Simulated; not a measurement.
YGeO:
```
CELL_PARAMETERS angstrom
      3.43324     0.00000     0.00000
      0.00000     3.43324     0.00000
      0.00000     0.00000     7.96332
ATOMIC_POSITIONS crystal
  Y  0.00000 0.50000 0.66882
  Y  0.50000 0.00000 0.33118
  Ge 0.00000 0.00000 0.00000
  Ge 0.50000 0.50000 0.00000
  O  0.50000 0.00000 0.61178
  O  0.00000 0.50000 0.38822
```

Relaxed with PBEsol. Special points in fractions of this cell's reciprocal vectors: Γ (0.000, 0.000, 0.000); X (0.000, 0.500, 0.000); M (0.500, 0.500, 0.000); Z (0.000, 0.000, 0.500); R (0.000, 0.500, 0.500); A (0.500, 0.500, 0.500).

Question: List the band energies nearest the Fermi level at these points for PBEsol in a plane-wave PAW code.

Answer: In eV from the Fermi level; about four levels below and three above (degenerate sets whole), none deeper than 8.9 eV; points with the same levels are listed once.

```json
[
 {"k": "Γ", "below": "-2.23 -1.56 -1.56 -1.54", "above": "0.07 0.58 1.78"},
 {"k": "X", "below": "-4.30 -4.30 -0.97 -0.97", "above": "1.81 1.81 2.39 2.39"},
 {"k": "M", "below": "-3.54 -3.54 -0.79 -0.79", "above": "2.30 2.30 3.79 3.79"},
 {"k": "Z", "below": "-1.53 -1.53 -1.24 -0.83", "above": "1.47 2.44 2.85"},
 {"k": "R", "below": "-4.15 -4.15 -1.66 -1.66", "above": "1.92 1.92 2.77 2.77"},
 {"k": "A", "below": "-3.50 -3.50 -1.09 -1.09", "above": "2.83 2.83 3.54 3.54"}
]
```

Space group P4/nmm. The start of the workflow was typed in or built on a structure type; neither database checked (COD, Materials Project) lists it. Its standing as an ambient phase is unchecked. Symmetry was held in the PBEsol relaxation; its stability against distortions is not shown here. The run is not spin-polarised. The volume moved by -16 % from the start of the relaxation. Scalar-relativistic: spin–orbit coupling is off unless named, which matters more the heavier the elements.

Potentials: the earlier of the program's two PAW sets. The files were generated under PBE; for other functionals the program regenerates the frozen cores, and for LDA and PBEsol the local potential too.
